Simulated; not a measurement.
Relaxed TaS2 (CdI2 type):

```yaml
crystal:
  lattice:
    - [3.36644, 0.00000, 0.00000]
    - [-1.68322, 2.91543, 0.00000]
    - [0.00000, 0.00000, 5.95434]
  atoms:
    - { symbol: Ta, position: [0.00000, 0.00000, 0.00000] }
    - { symbol: S, position: [0.33333, 0.66667, 0.25511] }
    - { symbol: S, position: [0.66667, 0.33333, 0.74489] }
```

These are r2SCAN+rVV10 (plane waves to 500 eV, PAW, scalar-relativistic) values and carry that method's errors. k mesh 13×13×7 (Γ-centred), Fermi-Dirac smearing 0.05 eV. With partly filled bands, energies and forces of such displacements shift with the k mesh and the smearing. Spin-orbit coupling is left out, though Ta is heavy. TaS2 is run without spin polarisation. TaS2 was relaxed with its symmetry unable to fall.

One atom of the cell was then moved (with its periodic images), all else fixed, and the forces (eV/Å) came out as:

```json
[
 {"atom": "Ta1", "Fx": "0.000", "Fy": "0.000", "Fz": "1.256"},
 {"atom": "S2", "Fx": "0.000", "Fy": "0.000", "Fz": "0.248"},
 {"atom": "S3", "Fx": "0.000", "Fy": "0.000", "Fz": "-1.504"}
]
```

**Question.** Which atom was moved, and by which vector (Å)?

**Answer.** S3, by (0.00, 0.00, 0.10), 0.10 Å in all.

(A displaced cell: forces are minus the slopes of the energy, force constants its curvatures, and phonons follow from these.)
